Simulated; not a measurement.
Settings compared: FeO2

The command:

```bash
dft run input.yaml --threads 1 --pin off --max-ram 2560MiB --backend cpu --events-out ev --progress --plain --runs-dir out
```

The input file (plane waves):

```yaml
crystal:
  lattice:
    - [4.61924583, 0.0, 0.0]
    - [0.0, 4.61924583, 0.0]
    - [0.0, 0.0, 3.03646899]
  atoms:
    - { symbol: Fe, position: [0.0, 0.0, 0.0], spin: 3.5 }
    - { symbol: Fe, position: [0.5, 0.5, 0.5], spin: 3.5 }
    - { symbol: O, position: [0.304, 0.304, 0.0] }
    - { symbol: O, position: [0.696, 0.696, 0.0] }
    - { symbol: O, position: [0.804, 0.196, 0.5] }
    - { symbol: O, position: [0.196, 0.804, 0.5] }
kpoints:
  mp_grid: { grid: [4, 4, 6], shift: [0, 0, 0] }
magnetization:
  spin_polarized: true
scf:
  occupations: { method: fermi_dirac }
hamiltonian:
  pseudopotentials: { kind: paw }
  xc: lda
  hubbard:
    projectors: all-electron-ortho-atomic
    sites: [{ species: Fe, l: d, u_eff: 3.84 }]
basis:
  ecutwfc: 420
output:
  forces: true
  stress: true
  eigenvalues: true
relax:
  max_steps: 40
  cell: {}
```

Origin of the cell: a known structure type with other elements, at an estimated volume, so it need not be a known compound.

The smearing width isn't typed, so it takes its default of 0.1 eV.

Output of this run (shortened):

```
SCF iter   1: F=—  HF=-11054.721619 eV  Δρ=2.54e-1  dr2=8.27e1  dr2_m=3.95e0  M=4.032 μB ∫|m|=4.279 μB
SCF iter   2: F=—  HF=-11055.387948 eV  Δρ=1.92e-1  dr2=3.16e1  dr2_m=3.46e0  M=8.000 μB ∫|m|=8.222 μB  defer=33
SCF iter   3: F=—  HF=-11051.656890 eV  Δρ=7.42e-2  dr2=8.66e0  dr2_m=7.86e-2  M=8.000 μB ∫|m|=8.348 μB  defer=92
SCF iter   4: F=—  HF=-11051.289237 eV  Δρ=3.83e-2  dr2=9.56e-1  dr2_m=2.08e-1  M=7.841 μB ∫|m|=7.970 μB  defer=78
SCF iter   5: F=—  HF=-11051.516722 eV  Δρ=1.22e-2  dr2=1.96e-1  dr2_m=2.29e-2  M=8.031 μB ∫|m|=8.221 μB  defer=78
[… 8 lines left out …]
SCF iter  14: F=—  HF=-11051.819283 eV  Δρ=7.27e-4  dr2=2.94e-4  dr2_m=9.48e-5  M=8.120 μB ∫|m|=8.275 μB  defer=71
SCF iter  15: F=—  HF=-11051.819293 eV  Δρ=3.72e-4  dr2=1.96e-4  dr2_m=2.89e-6  M=8.121 μB ∫|m|=8.273 μB  defer=67
SCF iter  16: F=—  HF=-11051.819268 eV  Δρ=5.44e-5  dr2=3.07e-6  dr2_m=5.84e-7  M=8.120 μB ∫|m|=8.274 μB  defer=67
SCF iter  17: F=—  HF=-11051.819268 eV  Δρ=1.87e-5  dr2=7.74e-7  dr2_m=2.39e-8  M=8.120 μB ∫|m|=8.274 μB  defer=67
SCF iter  18: F=-11051.819268 eV  HF=-11051.819268 eV  Δρ=6.13e-6  dr2=8.50e-8  dr2_m=1.72e-9  M=8.120 μB ∫|m|=8.274 μB
relax step   1: F+E_penalty+E_count = -11051.819268 eV  Δ(F+E_penalty+E_count) = +0.000e0 eV  max|allowed force component| = 4.437e-1 eV/Å  Δτ_max = 0.0000 Å  P = -20.942 GPa  Ω = 64.790 Å³ […]
relax step   2: F+E_penalty+E_count = -11052.295856 eV  Δ(F+E_penalty+E_count) = -4.766e-1 eV  max|allowed force component| = 2.934e-1 eV/Å  Δτ_max = 0.0091 Å  P = -10.499 GPa  Ω = 60.464 Å³ […]
relax step   3: F+E_penalty+E_count = -11052.442908 eV  Δ(F+E_penalty+E_count) = -1.471e-1 eV  max|allowed force component| = 5.972e-2 eV/Å  Δτ_max = 0.0124 Å  P = +3.619 GPa  Ω = 56.719 Å³ […]
relax step   4: F+E_penalty+E_count = -11052.458911 eV  Δ(F+E_penalty+E_count) = -1.600e-2 eV  max|allowed force component| = 4.728e-2 eV/Å  Δτ_max = 0.0094 Å  P = +0.275 GPa  Ω = 57.796 Å³ […]
relax step   5: F+E_penalty+E_count = -11052.460515 eV  Δ(F+E_penalty+E_count) = -1.603e-3 eV  max|allowed force component| = 4.528e-3 eV/Å  Δτ_max = 0.0086 Å  P = +0.041 GPa  Ω = 58.078 Å³ […]
relax step   6: F+E_penalty+E_count = -11052.460394 eV  Δ(F+E_penalty+E_count) = +1.208e-4 eV  max|allowed force component| = 5.896e-3 eV/Å  Δτ_max = 0.0003 Å  P = -0.004 GPa  Ω = 58.112 Å³ […]
relax step   7: F+E_penalty+E_count = -11052.433307 eV  Δ(F+E_penalty+E_count) = +2.709e-2 eV  max|allowed force component| = 4.423e-3 eV/Å  Δτ_max = 0.0000 Å  P = -0.723 GPa  Ω = 58.112 Å³  stress off target by 8.05e-1 GPa […]
relax step   8: F+E_penalty+E_count = -11052.435362 eV  Δ(F+E_penalty+E_count) = -2.055e-3 eV  max|allowed force component| = 3.245e-4 eV/Å  Δτ_max = 0.0010 Å  P = -0.013 GPa  Ω = 57.905 Å³ […]
relax step   9: F+E_penalty+E_count = -11052.433876 eV  Δ(F+E_penalty+E_count) = +1.486e-3 eV  max|allowed force component| = 5.639e-4 eV/Å  Δτ_max = 0.0000 Å  P = -0.038 GPa  Ω = 57.905 Å³  stress off target by 3.96e-2 GPa […]
SCF 1 converged in 21 iterations: F = -11052.433876 eV  dr2 = 9.10e-8
a single-point calculation of the run's input, under the relaxation's own `scf.mixing.negative_modes` where the relaxation goes by `scf.lower_state_search: light` itself or types `scf.max_ite […]
SCF converged after 7 iterations
Magnetization: 7.9627 μB (31.9813 up, 24.0187 down)
Absolute magnetization: 8.0206 μB (∫|ρ↑−ρ↓|, with the PAW one-centre terms)
Spin contamination: 0.2070 ħ² per cell (⟨S²⟩ above its minimum at these occupations)
Per-site moments (μB) at R_I (Å): [(3.267769, 0.771212), (3.267769, 0.771212), (0.143689, 0.771212), (0.143689, 0.771212), (0.143689, 0.771212), (0.143689, 0.771212)]
Free energy (F): -11052.433876 eV
Harris-Foulkes:  -11052.433876 eV  (|F-HF|=2.91e-11)
Internal energy: -11052.397222 eV  (E = F + TS)
E sigma→0 (E₀):  -11052.415549 eV
Entropy (-TS):   -0.036654 eV (-6.109 meV/atom)
Fermi energy:    9.824906 eV
--- Per-component energies (eV) ---
  E_band       = -749.244686
  E_kinetic    = 1371.549397
  E_local      = -6705.351155  (includes V_loc(G=0)·N_el)
  E_nonlocal   = 644.558567
  E_hartree    = 2673.482672
  E_xc         = -518.350469
  E_vxc        = -668.385839  (∫ρ·V_xc dr)
  E_hubbard    = 4.300590  (on-site DFT+U / exact-exchange correction)
  E_vhub       = -13.937127  (the Hubbard potential's part of the band-sum identity)
  E_paw        = -3189.768199  (= ΣΔE_a)
  E_vpaw       = -724.656205  (= ΣTr[D̂ρ^β])
  E_aug_tail   = 0.011869  (compensation charges beyond the density's cutoff)
  E_ewald      = -5334.021252
  E_core_change = 1.190757  (= ΣΔE_core)
  E_smearing   = -0.036654  (= −TS)
  Σ components = -11052.433876   (vs F -11052.433876, Δ=0.00e0)
--- Forces (eV/Å), atoms counted from 1 ---
  atom   1  Fe    -0.000000     0.000000     0.000000
  atom   2  Fe     0.000000    -0.000000     0.000000
  atom   3  O     -0.000564    -0.000564     0.000000
  atom   4  O      0.000564     0.000564    -0.000000
  atom   5  O     -0.000564     0.000564     0.000000
  atom   6  O      0.000564    -0.000564    -0.000000
  max |Σ_I F_I| component: 1.73e-18 eV/Å
--- Stress (GPa, compression-positive) ---
       -0.039560      -0.000000      -0.000000
       -0.000000      -0.039560      -0.000000
       -0.000000      -0.000000      -0.036013
  P = ⅓ Tr σ = -0.0384 GPa (-0.384 kbar)
--- Relaxed structure (7 steps of the walk, 7 accepted, 2 SCFs on fresh bases) ---
  F+E_penalty+E_count = -11052.433876 eV   max|allowed force component| = 5.639e-4 eV/Å   (the final SCF, on the basis selected at the relaxed cell)
  cell:  # Å, volume = 57.9048 Å³
    - [4.511306, 0.0, 0.0]
    - [0.0, 4.511306, 0.0]
    - [0.0, 0.0, 2.845180]
  atoms:
    - { symbol: Fe, position: [0.0, 0.0, 0.0] }
    - { symbol: Fe, position: [0.500000, 0.500000, 0.5] }
    - { symbol: O, position: [0.309854, 0.309854, 0.0] }
    - { symbol: O, position: [0.690146, 0.690146, 0.0] }
    - { symbol: O, position: [0.809854, 0.190146, 0.5] }
    - { symbol: O, position: [0.190146, 0.809854, 0.5] }
```

The same input was run again with these changes:

1. `scf.initial_density.chi_scale` default → 0.0
2. `accuracy` default → high; `basis.ecutwfc` 420 → "600 eV"
3. `basis.xc_grid` default → 1

```json
{"run": "base", "end": "converged", "SCF iterations": "98", "volume (Å³/atom)": "9.65", "max force component (eV/Å)": "0.001", "gap on mesh (eV)": "none", "moment (μB)": "7.96", "ΔE(σ→0) (meV/atom)": "0"}
{"run": "1", "end": "converged", "SCF iterations": "90", "volume (Å³/atom)": "9.65", "max force component (eV/Å)": "0.001", "gap on mesh (eV)": "none", "moment (μB)": "7.96", "ΔE(σ→0) (meV/atom)": "0.00"}
{"run": "2", "end": "converged", "SCF iterations": "83", "volume (Å³/atom)": "9.65", "max force component (eV/Å)": "0.000", "gap on mesh (eV)": "none", "moment (μB)": "7.96", "ΔE(σ→0) (meV/atom)": "-6.62"}
{"run": "3", "end": "converged", "SCF iterations": "98", "volume (Å³/atom)": "9.65", "max force component (eV/Å)": "0.001", "gap on mesh (eV)": "none", "moment (μB)": "7.96", "ΔE(σ→0) (meV/atom)": "0.00"}
```

Energies are compared only where functional, datasets, charge and starting cell are the same.

Caveats of the base run: one start, so the magnetic state may not be the lowest; the end state was compared with a single point and may differ; the k mesh is coarse if the cell is a metal; the relaxation held the start's symmetry, so the end may be a saddle point.

Time of the base run: 68 s on 1 thread of Intel(R) Xeon(R) 6975P-C (Granite Rapids), on a shared host, peak memory 0.46 GiB, from the program's own first density.
